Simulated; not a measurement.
A run. Input:

Input:
```yaml
crystal:
  lattice:
    - [5.1417319581, 0.0, 0.0]
    - [0.0, 3.6094506557, 0.0]
    - [-1.1959124866, 0.0, 9.1487343278]
  atoms:
    - { symbol: Hf, position: [0.2850454262, 0.75, 0.6508101648] }
    - { symbol: Hf, position: [0.7149545738, 0.25, 0.3491898352] }
    - { symbol: S, position: [0.877116278, 0.75, 0.1792032193] }
    - { symbol: S, position: [0.122883722, 0.25, 0.8207967807] }
    - { symbol: S, position: [0.2379668789, 0.25, 0.4483974608] }
    - { symbol: S, position: [0.7620331211, 0.75, 0.5516025392] }
    - { symbol: S, position: [0.5269714352, 0.25, 0.8205650518] }
    - { symbol: S, position: [0.4730285648, 0.75, 0.1794349482] }
kpoints:
  mp_grid: { grid: [6, 8, 3] }
hamiltonian:
  xc: r2scan
  pseudopotentials: { paw: { folder: ./paw }, kind: paw }
scf:
  occupations: { method: gaussian, width: 0.01 }
relax:
  f_tol: 0.01
  max_steps: 60
  cell: { stress_tol: 0.008 }
output: { eigenvalues: true }
```

Output (shortened):

```
Pseudopotential: Hf, paw, valence charge 26
Pseudopotential: S, paw, valence charge 6
Functional definition: r2SCAN
Crystal: 8 atoms, lattice volume = 169.790 Å³
Basis set: ecut = 500 eV, 4329 PW (Γ), exchange–correlation on 160×108×288 points (64 copies of the dense FFT grid, shifted against one another)
Bands: 53, of which v1, the nominal top of the filled ones, is band 44 counted from 1 (43 counted from 0)
Symmetry: 4 space group operations
Space group: P21/m (ITA 11), of the structure as read, at distance tolerance 5.5e-5 Å
k-points: 50 of 144
SCF iter   1: F=—  HF=-36923.493544 eV  |F-HF|=—  |Δ(HF+E_count)|=         —  Δρ=9.77e-2  dr2=8.48e1  dr2_τ=1.29e0  ethr=3.10e-3  ⟨swp⟩=7.7  Hψ=11364  notcnv=0
preconditioner: auto → LDOS
SCF iter   2: F=—  HF=-36919.926089 eV  |F-HF|=—  |Δ(HF+E_count)|=    3.57e0  Δρ=7.68e-2  dr2=3.11e1  dr2_τ=3.45e0  ethr=3.10e-3  ⟨swp⟩=7.7  Hψ=9110  notcnv=0  defer=194
SCF iter   3: F=—  HF=-36913.832189 eV  |F-HF|=—  |Δ(HF+E_count)|=    6.09e0  Δρ=2.12e-2  dr2=1.47e0  dr2_τ=1.15e-1  ethr=3.10e-3  ⟨swp⟩=5.0  Hψ=7135  notcnv=0  defer=186
SCF iter   4: F=—  HF=-36913.519349 eV  |F-HF|=—  |Δ(HF+E_count)|=   3.13e-1  Δρ=9.63e-3  dr2=4.91e-1  dr2_τ=1.14e-2  ethr=1.67e-3  ⟨swp⟩=3.4  Hψ=5209  notcnv=0  defer=172
SCF iter   5: F=—  HF=-36913.448246 eV  |F-HF|=—  |Δ(HF+E_count)|=   7.11e-2  Δρ=4.72e-3  dr2=6.44e-2  dr2_τ=3.72e-3  ethr=5.58e-4  ⟨swp⟩=4.0  Hψ=4287  notcnv=0  defer=165
SCF iter   6: F=—  HF=-36913.438625 eV  |F-HF|=—  |Δ(HF+E_count)|=   9.62e-3  Δρ=1.91e-3  dr2=9.05e-3  dr2_τ=1.18e-3  ethr=7.32e-5  ⟨swp⟩=3.7  Hψ=5215  notcnv=0  defer=165
SCF iter   7: F=—  HF=-36913.436333 eV  |F-HF|=—  |Δ(HF+E_count)|=   2.29e-3  Δρ=5.87e-4  dr2=1.79e-3  dr2_τ=4.30e-5  ethr=1.03e-5  ⟨swp⟩=3.4  Hψ=5148  notcnv=0  defer=165
SCF iter   8: F=—  HF=-36913.436125 eV  |F-HF|=—  |Δ(HF+E_count)|=   2.09e-4  Δρ=2.19e-4  dr2=1.75e-4  dr2_τ=9.69e-6  ethr=2.04e-6  ⟨swp⟩=2.7  Hψ=3601  notcnv=0  defer=166
SCF iter  12: F=-36913.436191 eV  HF=-36913.436191 eV  |F-HF|=1.23e-8  |Δ(HF+E_count)|=   1.04e-8  Δρ=2.46e-6  dr2=1.84e-8  dr2_τ=6.47e-10  ethr=1.14e-10  ⟨swp⟩=15.1  Hψ=15214  notcnv=0
SCF 1 converged in 12 iterations: F = -36913.436191 eV  dr2 = 1.84e-8
relax step   1: F+E_penalty+E_count = -36913.43619119 eV  Δ(F+E_penalty+E_count) = +0.000e0 eV  max|allowed force component| = 4.846e-3 eV/Å  Δτ_max = 0.0000 Å  P = -0.004 GPa  Ω = 169.790 Å³  (12 SCF iters, dr2 threshold 1.00e-7 eV, accepted)
Crystal: 8 atoms, lattice volume = 169.751 Å³
iter 1 solved again at ethr=4.40e-8 eV; its pass at ethr=3.10e-3 eV (dr2=3.87e-5 eV) is discarded
SCF iter   1: F=—  HF=-36913.436033 eV  |F-HF|=—  |Δ(HF+E_count)|=         —  Δρ=1.39e-4  dr2=3.99e-5  dr2_τ=1.40e-4  ethr=4.40e-8  ⟨swp⟩=2.9  Hψ=11909  notcnv=0
preconditioner: auto → Resta (q_TF=auto, 2.445 Å⁻¹)
SCF iter   2: F=—  HF=-36913.436091 eV  |F-HF|=—  |Δ(HF+E_count)|=   5.84e-5  Δρ=6.96e-5  dr2=5.67e-6  dr2_τ=4.00e-7  ethr=4.40e-8  ⟨swp⟩=2.0  Hψ=4750  notcnv=0
SCF iter   3: F=—  HF=-36913.436181 eV  |F-HF|=—  |Δ(HF+E_count)|=   8.96e-5  Δρ=2.21e-5  dr2=4.36e-7  dr2_τ=5.24e-8  ethr=6.45e-9  ⟨swp⟩=2.7  Hψ=4486  notcnv=0
SCF iter   4: F=—  HF=-36913.436181 eV  |F-HF|=—  |Δ(HF+E_count)|=   1.68e-7  Δρ=9.47e-6  dr2=1.16e-7  dr2_τ=1.21e-8  ethr=4.95e-10  ⟨swp⟩=2.0  Hψ=4845  notcnv=0
SCF iter   5: F=—  HF=-36913.436181 eV  |F-HF|=—  |Δ(HF+E_count)|=   2.80e-8  Δρ=2.42e-6  dr2=1.13e-8  dr2_τ=1.19e-9  ethr=1.32e-10  ⟨swp⟩=2.0  Hψ=4841  notcnv=0
SCF iter   6: F=—  HF=-36913.436181 eV  |F-HF|=—  |Δ(HF+E_count)|=   2.44e-9  Δρ=1.28e-6  dr2=1.80e-9  dr2_τ=8.24e-11  ethr=1.29e-11  ⟨swp⟩=2.0  Hψ=4689  notcnv=0
SCF iter   7: F=-36913.436181 eV  HF=-36913.436181 eV  |F-HF|=7.28e-11  |Δ(HF+E_count)|=   1.18e-9  Δρ=2.03e-7  dr2=6.63e-11  dr2_τ=8.16e-12  ethr=1.00e-12  ⟨swp⟩=5.3  Hψ=11770  notcnv=0
SCF 2 converged in 7 iterations: F = -36913.436181 eV  dr2 = 6.63e-11
relax step   2: F+E_penalty+E_count = -36913.43618117 eV  Δ(F+E_penalty+E_count) = +1.002e-5 eV  max|allowed force component| = 1.137e-2 eV/Å  Δτ_max = 0.0021 Å  P = -0.001 GPa  Ω = 169.751 Å³  energy of the carried Pulay correction = +5.040e-6 eV  (7 SCF …
Crystal: 8 atoms, lattice volume = 169.754 Å³
iter 1 solved again at ethr=2.31e-8 eV; its pass at ethr=3.10e-3 eV (dr2=2.03e-5 eV) is discarded
SCF iter   1: F=—  HF=-36913.436061 eV  |F-HF|=—  |Δ(HF+E_count)|=         —  Δρ=1.25e-4  dr2=2.01e-5  dr2_τ=1.29e-4  ethr=2.31e-8  ⟨swp⟩=2.3  Hψ=10764  notcnv=0
preconditioner: auto → Resta (q_TF=auto, 2.445 Å⁻¹)
SCF iter   2: F=—  HF=-36913.436116 eV  |F-HF|=—  |Δ(HF+E_count)|=   5.48e-5  Δρ=6.32e-5  dr2=3.72e-6  dr2_τ=2.64e-7  ethr=2.28e-8  ⟨swp⟩=2.0  Hψ=4850  notcnv=0
SCF iter   3: F=—  HF=-36913.436202 eV  |F-HF|=—  |Δ(HF+E_count)|=   8.59e-5  Δρ=1.66e-5  dr2=2.16e-7  dr2_τ=1.30e-8  ethr=4.23e-9  ⟨swp⟩=2.0  Hψ=4741  notcnv=0
SCF iter   4: F=—  HF=-36913.436202 eV  |F-HF|=—  |Δ(HF+E_count)|=   1.35e-7  Δρ=5.79e-6  dr2=5.77e-8  dr2_τ=8.76e-9  ethr=2.45e-10  ⟨swp⟩=2.0  Hψ=4848  notcnv=0
SCF iter   5: F=—  HF=-36913.436202 eV  |F-HF|=—  |Δ(HF+E_count)|=   3.07e-8  Δρ=2.21e-6  dr2=1.07e-8  dr2_τ=8.29e-10  ethr=6.56e-11  ⟨swp⟩=2.0  Hψ=4850  notcnv=0
SCF iter   6: F=—  HF=-36913.436202 eV  |F-HF|=—  |Δ(HF+E_count)|=  1.02e-10  Δρ=1.20e-6  dr2=1.48e-9  dr2_τ=5.39e-11  ethr=1.21e-11  ⟨swp⟩=2.0  Hψ=4291  notcnv=0
SCF iter   7: F=—  HF=-36913.436202 eV  |F-HF|=—  |Δ(HF+E_count)|=   1.04e-9  Δρ=2.22e-7  dr2=9.12e-11  dr2_τ=9.10e-12  ethr=1.68e-12  ⟨swp⟩=2.0  Hψ=4699  notcnv=0
SCF iter   8: F=—  HF=-36913.436202 eV  |F-HF|=—  |Δ(HF+E_count)|=  8.00e-11  Δρ=1.10e-7  dr2=1.82e-11  dr2_τ=1.31e-12  ethr=1.00e-12  ⟨swp⟩=1.0  Hψ=2650  notcnv=0
SCF iter   9: F=-36913.436202 eV  HF=-36913.436202 eV  |F-HF|=2.18e-11  |Δ(HF+E_count)|=    0.00e0  Δρ=1.70e-8  dr2=6.83e-13  dr2_τ=5.72e-14  ethr=1.00e-12  ⟨swp⟩=5.1  Hψ=14241  notcnv=0
SCF 3 converged in 9 iterations: F = -36913.436202 eV  dr2 = 6.83e-13
relax step   3: F+E_penalty+E_count = -36913.43620166 eV  Δ(F+E_penalty+E_count) = -1.047e-5 eV  max|allowed force component| = 8.438e-4 eV/Å  Δτ_max = 0.0008 Å  P = -0.003 GPa  Ω = 169.754 Å³  energy of the carried Pulay correction = +4.469e-6 eV  (9 SCF iters, accepted)
Crystal: 8 atoms, lattice volume = 169.754 Å³
iter 1 solved again at ethr=1.85e-6 eV; its pass at ethr=3.10e-3 eV (dr2=1.62e-3 eV) is discarded
SCF iter   1: F=—  HF=-36913.436108 eV  |F-HF|=—  |Δ(HF+E_count)|=         —  Δρ=7.33e-6  dr2=1.01e-7  dr2_τ=3.68e-9  ethr=1.85e-6  ⟨swp⟩=4.2  Hψ=18967  notcnv=0
preconditioner: auto → Resta (q_TF=auto, 2.445 Å⁻¹)
SCF iter   2: F=—  HF=-36913.436198 eV  |F-HF|=—  |Δ(HF+E_count)|=   9.01e-5  Δρ=3.90e-6  dr2=3.21e-8  dr2_τ=4.60e-9  ethr=1.15e-10  ⟨swp⟩=4.0  Hψ=7437  notcnv=0
SCF iter   3: F=—  HF=-36913.436198 eV  |F-HF|=—  |Δ(HF+E_count)|=   6.54e-9  Δρ=2.60e-6  dr2=1.40e-8  dr2_τ=5.04e-10  ethr=3.65e-11  ⟨swp⟩=1.5  Hψ=3409  notcnv=0
SCF iter   4: F=—  HF=-36913.436198 eV  |F-HF|=—  |Δ(HF+E_count)|=   2.05e-9  Δρ=1.93e-6  dr2=7.57e-9  dr2_τ=2.70e-10  ethr=1.59e-11  ⟨swp⟩=1.0  Hψ=2652  notcnv=0
SCF iter   5: F=—  HF=-36913.436198 eV  |F-HF|=—  |Δ(HF+E_count)|=   1.48e-9  Δρ=1.11e-6  dr2=2.29e-9  dr2_τ=8.41e-11  ethr=8.60e-12  ⟨swp⟩=2.0  Hψ=2983  notcnv=0
SCF iter   6: F=—  HF=-36913.436198 eV  |F-HF|=—  |Δ(HF+E_count)|=  2.04e-10  Δρ=9.12e-7  dr2=1.53e-9  dr2_τ=5.60e-11  ethr=2.60e-12  ⟨swp⟩=1.0  Hψ=2650  notcnv=0
SCF iter   7: F=—  HF=-36913.436198 eV  |F-HF|=—  |Δ(HF+E_count)|=  2.18e-10  Δρ=6.19e-7  dr2=7.35e-10  dr2_τ=2.71e-11  ethr=1.74e-12  ⟨swp⟩=1.0  Hψ=2652  notcnv=0
SCF iter   8: F=—  HF=-36913.436198 eV  |F-HF|=—  |Δ(HF+E_count)|=  1.31e-10  Δρ=3.80e-7  dr2=2.76e-10  dr2_τ=1.00e-11  ethr=1.00e-12  ⟨swp⟩=1.8  Hψ=2737  notcnv=0
SCF iter  10: F=-36913.436198 eV  HF=-36913.436198 eV  |F-HF|=2.91e-11  |Δ(HF+E_count)|=  2.91e-11  Δρ=2.21e-8  dr2=1.35e-12  dr2_τ=5.62e-14  ethr=1.00e-12  ⟨swp⟩=6.0  Hψ=14878  notcnv=0
SCF 4 converged in 10 iterations: F = -36913.436198 eV  dr2 = 1.35e-12
relax step   4: F+E_penalty+E_count = -36913.43619832 eV  Δ(F+E_penalty+E_count) = +3.339e-6 eV  max|allowed force component| = 8.445e-4 eV/Å  Δτ_max = 0.0000 Å  P = -0.003 GPa  Ω = 169.754 Å³  stress off target by 5.39e-3 GPa  SCF on the basis re-selected at …
basis re-selected at this cell: Δ(F+E_penalty+E_count) = +3.339e-6 eV, ΔP =  0.000 GPa vs the last step
the relaxation is at rest under the 4 symmetry operations that the run kept from its start: a minimum is not shown …
SCF converged after 10 iterations
Free energy (F): -36913.436198 eV
Harris-Foulkes:  -36913.436198 eV  (|F-HF|=2.91e-11)
Internal energy: -36913.436198 eV  (E = F + TS)
E sigma→0 (E₀):  -36913.436198 eV
Fermi energy:    8.637542 eV
--- Per-component energies (eV) ---
  E_band       = -512.961065
  E_kinetic    = 1444.505866
  E_local      = -20852.377097  (includes V_loc(G=0)·N_el)
  E_nonlocal   = 320.148911
  E_hartree    = 9900.753893
  E_xc         = -1007.907320
  E_vxc        = -1095.364341  (∫ρ·V_xc dr)
  E_paw        = -19142.915891  (= ΣΔE_a)
  E_vpaw       = -184.787148  (= ΣTr[D̂ρ^β])
  E_aug_tail   = 0.000174  (compensation charges beyond the density's cutoff)
  E_vtau       = 53.404767  (kinetic-family band-sum trace: ∫τ·v_τ [+ j·A + Jᵃ·Aᵃ] dr)
  E_ewald      = -7575.629242
  E_core_change = -0.015492  (= ΣΔE_core)
  E_smearing   =  0.000000  (= −TS)
  E_closure    =  0.000000  (closes the sum)
  Σ components = -36913.436198   (vs F -36913.436198, Δ=0.00e0)
  [band-id]    e_kinetic+e_local+e_nonlocal+2·e_hartree+e_vxc+e_vpaw+e_augmentation_tail+e_vtau = -512.961081   (vs E_band -512.961065, Δ=-1.61e-5)
--- Forces (eV/Å), atoms counted from 1 ---
  atom   1  Hf    -0.00041301     0.00000000     0.00039654
  atom   2  Hf     0.00041301     0.00000000    -0.00039654
  atom   3  S     -0.00068746     0.00000000     0.00041819
  atom   4  S      0.00068746     0.00000000    -0.00041819
  atom   5  S     -0.00001439     0.00000000     0.00011311
  atom   6  S      0.00001439     0.00000000    -0.00011311
  atom   7  S     -0.00084445     0.00000000    -0.00012018
  atom   8  S      0.00084445     0.00000000     0.00012018
  max |Σ_I F_I| component: 1.08e-19 eV/Å
--- Stress (GPa, compression-positive) ---
       -0.003701       0.000000       0.000795
        0.000000       0.000646       0.000000
        0.000795       0.000000      -0.005014
  P = ⅓ Tr σ = -0.0027 GPa (-0.027 kbar)
--- Band table (eV; the first three rows and the last of 50) ---
  k-point 0: bands = ["-55.6112", "-55.6104", "-23.6628", "-23.6357", "-23.5453", "-23.5382", "-23.4928", "-23.4744", "-7.8584", "-7.6137", "-5.3175", "-4.2621", "-4.0325", "-4.0307", "-4.0214", "-4.0065", "-4.0005", "-3.9972", "-3.9940", "-3.9938", …
  k-point 1: bands = ["-55.6112", "-55.6104", "-23.6627", "-23.6357", "-23.5453", "-23.5382", "-23.4928", "-23.4744", "-7.8021", "-7.6795", "-5.3031", "-4.2623", "-4.0325", "-4.0307", "-4.0224", "-4.0035", "-4.0006", "-3.9971", "-3.9940", "-3.9939", …
  k-point 2: bands = ["-55.6106", "-55.6098", "-23.6570", "-23.6330", "-23.5676", "-23.5622", "-23.4898", "-23.4728", "-7.7814", "-7.5674", "-5.2659", "-4.2601", "-4.0303", "-4.0299", "-4.0216", "-4.0087", "-4.0057", "-4.0036", "-3.9953", "-3.9944", …
  k-point 49: bands = ["-55.6069", "-55.6069", "-23.7011", "-23.7011", "-23.6164", "-23.6164", "-23.4713", "-23.4713", "-7.1750", "-7.1750", "-4.3733", "-4.3733", "-4.0546", "-4.0546", "-4.0273", "-4.0273", "-4.0100", "-4.0100", "-3.9923", "-3.9923", …
--- Relaxed structure (3 steps of the walk, 2 accepted, 1 SCFs on fresh bases) ---
  F+E_penalty+E_count = -36913.43619832 eV   max|allowed force component| = 8.445e-4 eV/Å   (the final SCF, on the basis selected at the relaxed cell)
  cell:  # Å, volume = 169.7536 Å³
    - [5.141996658187496, 0.0, 0.00017795701484882659]
    - [0.0, 3.609388823087036, 0.0]
    - [-1.1956574123718087, 0.0, 9.146430589057816]
  atoms:
    - { symbol: Hf, position: [0.28500919599806757, 0.7499999999999999, 0.6508224012818885] }
    - { symbol: Hf, position: [0.7149908040019326, 0.24999999999999994, 0.34917759871811155] }
    - { symbol: S, position: [0.8771127299025321, 0.7499999999999999, 0.17913394785668793] }
    - { symbol: S, position: [0.12288727009746786, 0.24999999999999994, 0.820866052143312] }
    - { symbol: S, position: [0.23796256192380394, 0.24999999999999994, 0.4483259861446602] }
    - { symbol: S, position: [0.7620374380761961, 0.7499999999999999, 0.5516740138553398] }
    - { symbol: S, position: [0.526901556813903, 0.24999999999999994, 0.8206390131559481] }
    - { symbol: S, position: [0.4730984431860971, 0.7499999999999999, 0.17936098684405188] }
```

Cost: about 5 core-minutes (a rough figure) on shared cores.

Space group P2_1/m. The first step of the workflow began from a Materials Project structure, measured or hypothetical; the Crystallography Open Database copy checked does not list it. Whether it is the stable phase at ambient conditions was not checked. The cell was relaxed with r²SCAN under the symmetry of its start; its stability against distortions is not shown here. The run is not spin-polarised. A crystal of weakly bound layers computed without a dispersion correction: the cell and the soft elastic constants depend strongly on that. Spin–orbit coupling is left out wherever it is not named.

Potentials: the earlier of the program's two PAW sets. The files were generated under PBE; for other functionals the program regenerates the frozen cores, and for LDA and PBEsol the local potential too.

The program is a plane-wave DFT code.
